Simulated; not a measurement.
Input file for the program:

Input:
```yaml
crystal:
  lattice:
    - [4.3576832573, 0.0, 0.0]
    - [0.0, 4.3576832573, 0.0]
    - [0.0, 0.0, 4.3576832573]
  atoms:
    - { symbol: Cs, position: [0.0, 0.0, 0.0] }
    - { symbol: Br, position: [0.5, 0.5, 0.5] }
kpoints:
  mp_grid: { grid: [5, 5, 5] }
  band_path:
    path:
      - [[0.0, 0.0, 0.0], [0.0, 0.5, 0.0], [0.5, 0.5, 0.0], [0.0, 0.0, 0.0], [0.5, 0.5, 0.5], [0.0, 0.5, 0.0]]  # Γ-X-M-Γ-R-X
      - [[0.5, 0.5, 0.5], [0.5, 0.5, 0.0]]  # R-M
      - [[0.0, 0.5, 0.5], [0.0, 0.0, 0.0]]
    npoints: 5
hamiltonian:
  xc: hse06
  pseudopotentials: { kind: paw }
scf:
  n_extra_bands: 8
  occupations: { method: fixed }
checkpoint: { write: static.run }
output:
  forces: true
  stress: true
  eigenvalues: true
  dos:
    e_range: [-15.0, 12.0]
    de: 0.05
    projected: { site_lists: { cell: [Br, Cs] } }
```

Output (shortened):

```
WARN output.stress: scf.convergence.dr2_threshold = 1e-7 eV (the SCF's general default) is looser than the 2e-10 eV advised for a printed stress (1e-10 eV for …
WARN output.stress: scf.exx.energy_threshold = 1e-6 eV is looser than the 2e-8 eV advised for a stress under a hybrid functional (1e-8 eV for each atom of the …
Pseudopotential: Cs, paw, valence charge 9
Pseudopotential: Br, paw, valence charge 7
Functional definition: HSE06
davidson cushion auto → on  (no smearing: the cushion is to keep the highest requested band from converging to the state above it …
Crystal: 2 atoms, lattice volume = 82.750 Å³
Basis set: ecut = 420 eV, 1647 PW (Γ), exchange–correlation on 60×60×60 points (8 copies of the dense FFT grid, shifted against one another)
Bands: 16, of which v1, the nominal top of the filled ones, is band 8 counted from 1 (7 counted from 0)
Symmetry: 48 space group operations
Space group: Pm-3m (ITA 221), of the structure as read, at distance tolerance 4.4e-5 Å
k-points: 10 of 125
SCF iter   1: F=—  HF=-8457.477618 eV  |F-HF|=—  |Δ(HF+E_count)|=         —  Δρ=1.15e-3  dr2=1.82e-3  ethr=1.77e-3  ⟨swp⟩=2.0  Hψ=1325  notcnv=0
preconditioner: auto → none
iter 2 solved again at ethr=2.37e-7 eV; its pass at ethr=1.14e-5 eV (dr2=3.79e-5 eV) is discarded
SCF iter   2: F=-8457.477312 eV  HF=-8457.477244 eV  |F-HF|=6.80e-5  |Δ(HF+E_count)|=   3.74e-4  Δρ=1.90e-4  dr2=3.70e-5  ethr=2.37e-7  ⟨swp⟩=5.0  Hψ=1023  notcnv=0  defer=2
SCF 1 stopped early in 2 iterations: F = -8457.477312 eV  dr2 = 3.70e-5
Crystal: 2 atoms, lattice volume = 82.750 Å³
Exchange kernel: α = 0.2500, screened, ω = 0.2079 Å⁻¹, Wigner–Seitz truncation, v(0) = 1046.3460 eV·Å³, q-mesh 5×5×5, nearest image of the exchange supercell L …
Frozen-core exchange: fock
SCF iter   1: F=—  HF=-8464.461369 eV  |F-HF|=—  |Δ(HF+E_count)|=         —  Δρ=2.57e-3  dr2=6.11e-3  ethr=2.31e-6  ⟨swp⟩=8.9  Hψ=1004  notcnv=0
preconditioner: auto → none
SCF iter   2: F=—  HF=-8464.459268 eV  |F-HF|=—  |Δ(HF+E_count)|=   2.10e-3  Δρ=1.12e-3  dr2=7.38e-4  ethr=2.31e-6  ⟨swp⟩=5.2  Hψ=611  notcnv=0
SCF iter   3: F=—  HF=-8464.460754 eV  |F-HF|=—  |Δ(HF+E_count)|=   1.49e-3  Δρ=4.57e-4  dr2=1.74e-4  ethr=2.31e-6  ⟨swp⟩=4.0  Hψ=445  notcnv=0  defer=9
SCF iter   4: F=—  HF=-8464.460703 eV  |F-HF|=—  |Δ(HF+E_count)|=   5.06e-5  Δρ=8.94e-5  dr2=7.21e-6  ethr=1.03e-6  ⟨swp⟩=3.1  Hψ=396  notcnv=0
SCF iter   5: F=-8464.460712 eV  HF=-8464.460713 eV  |F-HF|=1.56e-6  |Δ(HF+E_count)|=   1.02e-5  Δρ=2.24e-5  dr2=8.90e-7  ethr=3.60e-8  ⟨swp⟩=4.5  Hψ=514  notcnv=0
SCF 2 stopped early in 5 iterations: F = -8464.460712 eV  dr2 = 8.90e-7
hybrid outer 1: dexx = +2.048e-3 eV, tail = 9.37e-6 eV
Crystal: 2 atoms, lattice volume = 82.750 Å³
Exchange kernel: α = 0.2500, screened, ω = 0.2079 Å⁻¹, Wigner–Seitz truncation, v(0) = 1046.3460 eV·Å³, q-mesh 5×5×5, nearest image of the exchange supercell L …
Frozen-core exchange: fock
SCF iter   1: F=—  HF=-8464.461003 eV  |F-HF|=—  |Δ(HF+E_count)|=         —  Δρ=2.38e-5  dr2=1.53e-7  ethr=2.93e-7  ⟨swp⟩=3.1  Hψ=425  notcnv=0
preconditioner: auto → none
SCF iter   2: F=—  HF=-8464.461003 eV  |F-HF|=—  |Δ(HF+E_count)|=   2.08e-8  Δρ=1.07e-5  dr2=3.72e-8  ethr=9.21e-10  ⟨swp⟩=5.2  Hψ=608  notcnv=0
SCF iter   3: F=-8464.461003 eV  HF=-8464.461003 eV  |F-HF|=6.06e-9  |Δ(HF+E_count)|=   3.79e-9  Δρ=2.99e-6  dr2=1.21e-8  ethr=1.97e-10  ⟨swp⟩=3.4  Hψ=524  notcnv=0
SCF 3 converged in 3 iterations: F = -8464.461003 eV  dr2 = 1.21e-8
  Residual-converged pass: ⟨swp⟩=3.4  Hψ=349  notcnv=0  max |occ|·‖R‖ = 2.2e-6 eV (tolerance 2.4e-6 eV)  dr2=1.22e-8  dr2_onsite=5.71e-10  max |Δocc| = 0.0e0
hybrid outer 2: dexx = +1.378e-7 eV, tail = 2.84e-8 eV, Δε = 1.14e-3 eV (about 5.79e-5 eV left of the loop's levels)
NSCF: frozen V_eff on 38 k-points
hybrid SCF converged: 2 outer / 8 inner (+2 warm-up), last move |dexx| = 1.38e-7 eV, tail = 2.84e-8 eV
Stability not checked (fock_operator)
Free energy (F): -8464.461003 eV
Frozen-core exchange: fock
Harris-Foulkes:  -8464.461003 eV  (|F-HF|=6.06e-9)
Internal energy: -8464.461003 eV  (E = F + TS)
E sigma→0 (E₀):  -8464.461003 eV
Fermi energy:    1.856246 eV
--- Per-component energies (eV) ---
  E_band       = -83.575878
  E_kinetic    = 276.106740
  E_local      = -431.852925  (includes V_loc(G=0)·N_el)
  E_nonlocal   = 99.999523
  E_hartree    = 128.049362
  E_xc         = -348.951050
  E_vxc        = -185.800171  (∫ρ·V_xc dr)
  E_exx        = -29.461864  (= α·E_x^exact, valence–valence)
  E_paw        = -7381.466904  (= ΣΔE_a)
  E_vpaw       = -39.202130  (= ΣTr[D̂ρ^β])
  E_aug_tail   = -0.000002  (compensation charges beyond the density's cutoff)
  E_ewald      = -776.362865
  E_core_change = -0.521018  (= ΣΔE_core)
  E_smearing   =  0.000000  (= −TS)
  E_closure    = 0.000000  (closes the sum)
  Σ components = -8464.461003   (vs F -8464.461003, Δ=0.00e0)
  [band-id]    e_kinetic+e_local+e_nonlocal+2·e_hartree+e_vxc+2·e_exx+e_vpaw+e_augmentation_tail = -83.573969   (vs E_band -83.575878, Δ=1.91e-3)
--- Forces (eV/Å), atoms counted from 1 ---
  atom   1  Cs     0.00000000     0.00000000     0.00000000
  atom   2  Br     0.00000000     0.00000000     0.00000000
  max |Σ_I F_I| component: 0.0 eV/Å
--- Stress (GPa, compression-positive) ---
        0.009476       0.000000       0.000000
        0.000000       0.009476       0.000000
        0.000000       0.000000       0.009476
  P = ⅓ Tr σ = 0.0095 GPa (0.095 kbar)
--- Band table (eV; the first three rows and the last of 10) ---
  k-point 0: bands = ["-19.2727", "-11.4614", "-4.8924", "-4.8924", "-4.8924", "1.8562", "1.8562", "1.8562", "7.3679", "7.9666", "7.9666", "12.2300", "12.2300", "12.2300", "15.1725", "15.1725"]
  k-point 1: bands = ["-19.2559", "-11.4630", "-5.0225", "-4.8589", "-4.8589", "1.3463", "1.7977", "1.7977", "8.2206", "8.2340", "8.7802", "12.0087", "12.0087", "12.4294", "13.2469", "15.4303"]
  k-point 2: bands = ["-19.2284", "-11.4675", "-5.2133", "-4.8033", "-4.8033", "0.6853", "1.6992", "1.6992", "8.8297", "9.8211", "10.3214", "11.5322", "11.9204", "11.9204", "12.8614", "14.0173"]
  k-point 9: bands = ["-19.1535", "-11.3037", "-5.2594", "-5.2357", "-5.2357", "0.8680", "0.8680", "1.0070", "10.2430", "10.9792", "10.9792", "11.7602", "11.7602", "11.7638", "14.9221", "14.9221"]
```

Cost: around 9 core-minutes (rough) on shared cores.

The cell was relaxed with HSE06 under the symmetry of its start. Scalar-relativistic: spin–orbit coupling is off unless named, which matters more the heavier the elements.

Potentials: the later of the program's two PAW sets.

The program is a plane-wave DFT code.
